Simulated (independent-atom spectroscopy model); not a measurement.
# Ho₆MnGe₂S₁₄: ion backscattering

Material: Ho₆MnGe₂S₁₄, density 5.65 g/cm³ (from a DFT-relaxed cell). Calculated for a thin film: kinematic factor at the mean atomic weight, Rutherford cross section in the laboratory frame with L'Ecuyer screening, area = atoms × cross section. Energy loss, isotope splitting and nuclear resonances are left out, resolution is ideal, and atoms about as light as the ion give no peak.

Conditions: 2 MeV ⁴He ions, scattering angle 150°.

```csv
energy (keV),assignment,relative intensity,kinematic factor,cross section (b/sr)
1252,S,13.1,0.6259,0.370
1523,Mn,2.3,0.7615,0.918
1628,Ge,7.6,0.8139,1.51
1827,Ho,100.0,0.9134,6.58
```

Q: How do the shares of the listed intensity compare with the atomic fractions?

A: Ho: 81.3 % of the intensity, 26.1 % of the atoms; S: 10.7 % of the intensity, 60.9 % of the atoms; Ge: 6.2 % of the intensity, 8.7 % of the atoms; Mn: 1.9 % of the intensity, 4.3 % of the atoms. The Rutherford cross section grows roughly as Z².
